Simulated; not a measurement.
A generated cell, not matched to a known phase here, of Cu3Ni: Cmmm (No. 65), oS8; a = 5.019 Å, b = 7.002 Å, c = 2.509 Å, α = β = γ = 90.00°; Cu 4e (0.250, 0.250, 0.000); Ni 2c (0.000, 0.500, 0.500); Cu 2d (0.500, 0.500, 0.500). Calculation: PBEsol (plane waves to 420 eV, PAW, scalar-relativistic). Element references, the lowest calculated here: Ni (Fm-3m, ferromagnetic), Cu (Fm-3m).

Total energies (eV/atom, σ → 0; comparable only within this code, potentials and settings):

```
phase         E (eV/atom)
------------  -----------
Cu3Ni (Cmmm)    -6392.816
Ni (Fm-3m)      -5804.974
Cu (Fm-3m)      -6588.774
```

Task: What is the formation energy of this Cmmm form of Cu3Ni from the elements?

Result: E_f = -6392.816 − [3 × (-6588.774) + 1 × (-5804.974)] / 4 = 0.01 eV/atom.

A lower structure of this composition may exist.

Static energies, no anion corrections, no zero-point energy. Values are rounded to 0.01 eV/atom. Not shown to be the ambient phase of their composition (a lower form may be missing, and a cell relaxed within its start's symmetry can be a saddle point): Cu3Ni (Cmmm). The compounds carry no spin polarisation. A magnetic state may lie lower.
